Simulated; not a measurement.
Monolayer Au (flat honeycomb-type, P6/mmm in the vacuum cell, 2 atoms) under equal strain ε along x and y, atoms relaxed, PBE in a plane-wave PAW code. Strained cells keep size and symmetry, so buckling is not allowed; words on stability below refer to the unstrained layer.

```csv
ε (%),tension xx (N/m)
-4,?
-2,-1.65
0,-0.01
2,1.17
4,2.00
```

Task: Fit the shown tensions and predict the withheld one.

Result: A parabola gives σ = -0.03 + 70.8ε + (-506)ε² N/m, whose slope estimates C11 + C12. At ε = -0.04 that is -3.67 N/m. The run itself gave -3.88 N/m.

The layer was typed in or built on a layer type; whether it exists free-standing was not checked. It is flat by the symmetry kept. The cell was relaxed with PBE under the symmetry of its start; whether a distortion lowers the energy is not shown. Spin–orbit coupling is left out wherever it is not named.

Potentials: the later of the program's two PAW sets.
